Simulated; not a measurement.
CuCl2:
```
CuCl2
1.0
    3.45323     1.63475     0.00000
   -3.45323     1.63475     0.00000
   -3.23188     0.00000     5.61023
Cu Cl
1 2
Direct
  0.00000   0.00000   0.00000
  0.50068   0.49932   0.24222
  0.49932   0.50068   0.75778
```

Relaxed with r²SCAN+D4. Special points in fractions of this cell's reciprocal vectors: Γ (0.000, 0.000, 0.000); C (0.325, 0.325, 0.000); C2 (-0.325, 0.675, 0.000); Y2 (-0.500, 0.500, 0.000); M2 (-0.500, 0.500, 0.500); D (-0.285, 0.715, 0.500); D2 (0.285, 0.285, 0.500); A (0.000, 0.000, 0.500); L2 (0.000, 0.500, 0.500); V2 (0.000, 0.500, 0.000).

### Question
List the band energies nearest the Fermi level at these points for r²SCAN+D4 in a plane-wave PAW code.

### Answer
In eV from the Fermi level; about four levels below and three above (degenerate sets whole), none deeper than 8.9 eV; … stands for higher levels left out; points with the same levels are listed once.

```
k                     below           above
--  -----------------------  --------------
Γ   -1.99 -1.84 -1.81 -0.90  0.38 4.73 5.81
C   -2.17 -1.99 -1.66 -1.19  0.16 5.88 7.57
Y2  -2.25 -2.02 -1.73 -0.80  0.41 5.77 6.43
M2  -2.40 -2.02 -1.73 -1.07  0.23 6.65 7.79
D   -2.10 -1.35 -1.18 -0.19     6.00 6.80 …
A   -2.18 -2.11 -1.80 -0.75  0.35 6.02 6.29
L2  -2.14 -1.77 -0.89 -0.14     5.82 6.53 …
V2  -2.31 -2.16 -1.82 -0.84  0.44 4.77 5.93
```

Space group C2/m. The workflow started from an entry of the Crystallography Open Database (COD). Whether it is the stable phase at ambient conditions was not checked. The r²SCAN+D4 relaxation kept the symmetry of its start; its stability against distortions is not shown here. No spin polarisation was allowed. Without spin polarisation and U, an open-shell compound can come out a false metal.

Potentials: the later of the program's two PAW sets.
